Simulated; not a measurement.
In PBEsol (plane waves, PAW), Si in the cubic phase (Fd-3m; Si on 8a, Si on 32e, Si on 96g) relaxes to a = 14.624 Å. Si on 8a has 4 nearest neighbours from 2.75 Å (tetrahedral).

The Kohn–Sham gap is 0.43 eV (indirect). The valence maximum lies at Γ and the conduction minimum on the Γ–X line, 95 % of the way from Γ (6 equivalent valleys). The screened hybrid HSE06 puts the gap at 1.03 eV. Electrons at the band edge weigh 0.21, 0.27, 0.27 mₑ (principal values).

An equation-of-state fit gives a bulk modulus of 65.6 GPa. The relaxed-ion elastic constants in GPa are C11 = 107, C12 = 45.3, C44 = 40.6. The elastic constants imply a Debye temperature near 493 K.

The workflow started from a Materials Project entry (that database holds measured and hypothetical structures alike). Its sites differ from those of the usual phase in this space group: another stacking or structure type. The cell was relaxed with PBEsol under the symmetry of its start; whether a distortion lowers the energy is not shown.

Potentials: the earlier of the program's two PAW sets. The files were generated under PBE; for other functionals the program regenerates the frozen cores, and for LDA and PBEsol the local potential too.
